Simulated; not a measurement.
A decomposition energy, worked out: BiSbS

Theory: DFT PBE, scalar-relativistic, plane waves, PAW. All cells share a 420 eV cutoff and Γ-centred k meshes spaced at most about 0.3 Å⁻¹ (about 0.25 or finer for metals, 2π included). No spin polarisation.

Energies over the elements count from the elements' standard structures at the same level, with no fitted energy shifts.

All energies are static (0 K, no zero-point motion). No dispersion correction is applied, so the spacing and binding between layers, chains or molecules are poorly described (Bi2S3 Pnma). Spin–orbit coupling, which can matter for Bi and Sb, is left out. The reference form of S is held partly by dispersion forces, which this level lacks.

A trial structure of BiSbS (reached from: random cell; relaxed: space group P4/mmm (No. 123), a = 4.002 Å, c = 5.537 Å) has a formation energy of 0.344 eV/atom. At its composition the lowest mixture among the elements and 8 reference phases computed alike (others may be missing) consists of these:

```json
{"phase": "Sb (solid)", "source": "element", "ΔE_f (eV/atom)": "-0.002"}
{"phase": "Bi2S3 (Pnma)", "source": "Materials Project", "ΔE_f (eV/atom)": "-0.362"}
{"phase": "BiSb (R3m)", "source": "Materials Project", "ΔE_f (eV/atom)": "-0.008"}
```

The lowest database cell of Sb (-0.002) lies slightly below the reference, hence the non-zero entry.

Problem. Write the balanced decomposition and find its energy per atom, per formula unit and per mole of formula units.

Solution. Balancing Bi, Sb and S gives 3 BiSbS → 2 Sb + Bi2S3 + BiSb. The left side holds 9 atoms, and the products take 2/9 (Sb), 5/9 (Bi2S3) and 2/9 (BiSb) of them. The mixture therefore lies at 2/9 × (-0.002) + 5/9 × (-0.362) + 2/9 × (-0.008) = -0.203 eV/atom. The reaction energy is -0.203 − (0.344) = -0.547 eV/atom. Times 3 atoms that is -1.641 eV per BiSbS, and times 96.485 it is -158 kJ per mole of BiSbS. Decomposition is downhill, so the trial structure is unstable against this mixture.
